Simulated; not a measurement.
Consider the following.

BaMgF4:
```cif
data_Ba4F16Mg4
_chemical_formula_sum 'Ba4 Mg4 F16'
_space_group_name_H-M_alt 'Cmcm'
_space_group_IT_number 63
_space_group_name_Hall '-C 2c 2'
_cell_length_a 4.15493
_cell_length_b 14.27903
_cell_length_c 5.75341
_cell_angle_alpha 90.000
_cell_angle_beta 90.000
_cell_angle_gamma 90.000
loop_
_atom_site_label
_atom_site_type_symbol
_atom_site_symmetry_multiplicity
_atom_site_Wyckoff_symbol
_atom_site_fract_x
_atom_site_fract_y
_atom_site_fract_z
_atom_site_occupancy
Ba1 Ba 4 c 0.00000 0.14393 0.75000 1
Mg1 Mg 4 c 0.00000 0.59141 0.25000 1
F1 F 8 f 0.00000 0.68689 0.01118 1
F2 F 4 b 0.00000 0.50000 0.00000 1
F3 F 4 c 0.00000 0.08467 0.25000 1
```
(The calculation used a cell of 12 atoms; values per cell refer to that cell.)

This is the r²SCAN-relaxed structure.

Q: All from r²SCAN (plane waves, PAW), unless another level is named. Give the Bader charges.

A: Ba +1.74, Mg +1.79, F -0.90 to -0.87 e.

The workflow started from a Materials Project entry (that database holds measured and hypothetical structures alike); the Crystallography Open Database copy checked does not list it. COD files the formula under space group No. 36, so this cell is another polymorph or a model. Its standing as an ambient phase is unchecked. The r²SCAN relaxation kept the symmetry of its start; whether a distortion lowers the energy is not shown. Scalar-relativistic: spin–orbit coupling is off unless named, which matters more the heavier the elements.

Potentials: the earlier of the program's two PAW sets. The files were generated under PBE; for other functionals the program regenerates the frozen cores, and for LDA and PBEsol the local potential too.
